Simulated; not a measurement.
Mg:
```cif
data_Mg24
_chemical_formula_sum 'Mg24'
_space_group_name_H-M_alt 'Fd-3m :1'
_space_group_IT_number 227
_space_group_name_Hall 'F 4d 2 3 -1d'
_cell_length_a 8.24248
_cell_length_b 8.24248
_cell_length_c 8.24248
_cell_angle_alpha 90.000
_cell_angle_beta 90.000
_cell_angle_gamma 90.000
loop_
_atom_site_label
_atom_site_type_symbol
_atom_site_symmetry_multiplicity
_atom_site_Wyckoff_symbol
_atom_site_fract_x
_atom_site_fract_y
_atom_site_fract_z
_atom_site_occupancy
Mg1 Mg 8 a 0.00000 0.00000 0.00000 1
Mg2 Mg 16 d 0.62500 0.62500 0.62500 1
```
(The calculation used a cell of 6 atoms; values per cell refer to that cell.)

Relaxed with PBEsol.

Q: Decompose the optical modes at the zone centre into irreducible representations, and say which are infrared and Raman allowed.

A: Point group m-3m: Γ_opt = A2u + Eu + 2T1u + T2g + T2u. Infrared: T1u. Raman: T2g.

Q: Assign frequencies (DFPT, DFT-PBEsol with PAW potentials).

A: T2u 21, T2g 134, T1u 142, Eu 205, T1u 282, A2u 384 cm⁻¹.

The start of the workflow was typed in or built on a structure type; neither database checked (COD, Materials Project) lists it. It is not the phase usual at ambient conditions (space group No. 194). The PBEsol relaxation kept the symmetry of its start; of distortions, only those at the zone centre were tested. As this level gives no gap, phonon frequencies hold no LO–TO term and depend on the k-mesh and smearing (Fermi–Dirac, 0.1 eV here).

Potentials: the earlier of the program's two PAW sets. The files were generated under PBE; for other functionals the program regenerates the frozen cores, and for LDA and PBEsol the local potential too.
